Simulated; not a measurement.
With the unnamed program at the PBE level (PAW), OsN₃ in the ReO3 type structure (Pm-3m) relaxes to a = 3.816 Å. Os has 6 nearest neighbours from 1.91 Å (octahedral); N has 2 nearest neighbours from 1.91 Å (linear). Its formation energy from the elements is 1.38 eV/atom, with no fitted shifts.

Electronic character: metallic (no gap). The magnetic state found is non-magnetic (starting moments vanished).

The bulk modulus is 223 GPa.

The start of the workflow was typed in or built on a structure type; neither database checked (COD, Materials Project) lists it. Its standing as an ambient phase is unchecked. The PBE relaxation kept the symmetry of its start; its stability against distortions is not shown here. The workflow began spin-polarised and lost its moments. The cell computed holds one magnetic atom, so no antiferromagnetic order was within reach. Its formation energy is positive at this level, so the cell may be metastable or incomplete. The references are the lowest solids computed at this level, not always the standard phases (solids in place of the gases). Scalar-relativistic: spin–orbit coupling is off unless named, which matters more the heavier the elements.

Potentials: the earlier of the program's two PAW sets.
